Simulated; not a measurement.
AlBW:
```
CELL_PARAMETERS angstrom
      1.58598    -6.90640     0.00000
      1.58598     6.90640     0.00000
      0.00000     0.00000     3.08213
ATOMIC_POSITIONS crystal
  Al 0.69978 0.30022 0.25000
  Al 0.30022 0.69978 0.75000
  B  0.53418 0.46582 0.25000
  B  0.46582 0.53418 0.75000
  W  0.09021 0.90979 0.75000
  W  0.90979 0.09021 0.25000
```

Relaxed with LDA. Special points in fractions of this cell's reciprocal vectors: Γ (0.000, 0.000, 0.000); Y (-0.500, 0.500, 0.000); C0 (-0.263, 0.737, 0.000); Σ0 (0.263, 0.263, 0.000); Z (0.000, 0.000, 0.500); A0 (0.263, 0.263, 0.500); E0 (-0.263, 0.737, 0.500); T (-0.500, 0.500, 0.500); S (0.000, 0.500, 0.000); R (0.000, 0.500, 0.500).

### Question
List the band energies nearest the Fermi level at these points for LDA in a plane-wave PAW code.

### Answer
In eV from the Fermi level; about four levels below and three above (degenerate sets whole), none deeper than 8.9 eV; points with the same levels are listed once.

```csv
k,below,above
Γ,-4.72 -4.25 -3.14 -0.66,0.04 0.36 1.05
Y,-4.75 -4.52 -4.35 -2.64,0.09 0.30 0.34
C0,-2.74 -2.03 -1.89 -1.21,1.11 1.36 1.84
Z,-3.72 -3.72 -0.13 -0.13,0.34 0.34 2.56 2.56
A0,-2.49 -2.49 -2.06 -2.06,2.52 2.52 2.59 2.59
T,-3.93 -3.93 -0.29 -0.29,0.14 0.14 2.16 2.16
S,-2.53 -2.04 -1.88 -1.22,1.11 1.39 1.39
R,-2.42 -2.42 -2.07 -2.07,2.37 2.37 2.61 2.61
```

Space group Cmcm. The first step of the workflow began from a Materials Project structure, measured or hypothetical; the Crystallography Open Database files this formula in space group No. 63, but the cells were not matched. Whether it is the stable phase at ambient conditions was not checked. The cell was relaxed with LDA under the symmetry of its start; its stability against distortions is not shown here. No spin polarisation was allowed. Scalar-relativistic: spin–orbit coupling is off unless named, which matters more the heavier the elements.

Potentials: the later of the program's two PAW sets.
